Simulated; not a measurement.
## Re: stiffness from a series of strains

```yaml
crystal:
  lattice:
    - [1.38392, 0.79901, 6.69861]
    - [-1.38392, 0.79901, 6.69861]
    - [0.00000, -1.59802, 6.69861]
  atoms:
    - { symbol: Re, position: [0.00000, 0.00000, 0.00000] }
    - { symbol: Re, position: [0.22217, 0.22217, 0.22217] }
    - { symbol: Re, position: [0.77783, 0.77783, 0.77783] }
```

Atoms are numbered in the order listed.

The cell is the one relaxed in the Materials Project (mp-975065), not relaxed further here; entries there can be hypothetical.

Spin polarisation is left out, and whether a magnetic state lies lower isn't shown here.

Spin–orbit coupling is left out, though it moves levels of the heavy atoms by tenths of an eV or more.

Theory: DFT, PBEsol, all-electron LAPW, scalar-relativistic.

Numerical set-up: a Γ-centred 15×15×15 k mesh, Fermi–Dirac smearing of 0.05 eV, basis error target 0.5 meV/atom, no spin polarisation.

The strain is applied along the Cartesian axes of the cell as listed (the other components stay zero). Fractional coordinates are held (clamped ions).

σ is the change of stress from the unstrained cell, whose pressure is -6.41 GPa (positive in compression); in σ tension is positive, so slopes are stress–strain coefficients at that pressure. In a metal the k mesh adds noise.

Only quantities that a quadratic follows smoothly over the whole series are listed; rougher ones are left out.

```tsv
εzz	σzz (GPa)	σxx (GPa)
-0.0300	-22.24	-7.14
-0.0200	-14.17	-4.62
0.0000	0.00	0.00
0.0100	6.26	2.11
0.0200	12.04	4.10
0.0300	17.27	5.99
```

Task: Fit the series and read off the stiffness at zero strain.

Result: Least-squares fits y = p0 + p1 x + p2 x² to the rows give σzz (GPa): p1 = 657, p2 = -2700; σxx (GPa): p1 = 219, p2 = -630. So C33 = 657 GPa and C13 = 219 GPa, for these axes.

Task: One run, at εzz = -0.0100, is withheld. Predict its row.

Result: The fits give -6.85, -2.26; the run gave -6.78, -2.24.

Timing: 7 timed runs behind this (inputs of 3 atoms) needed 6.4 to 12 min of wall time each (median 10 min), on one thread of various Arm Neoverse and Intel Xeon processors. Launch command: `dft run input.yaml --threads 1 --pin off --max-ram 6144MiB --backend cpu --events-out ev --progress --plain --runs-dir out`. The hosts were shared, so the times are rough. The program was a development build.
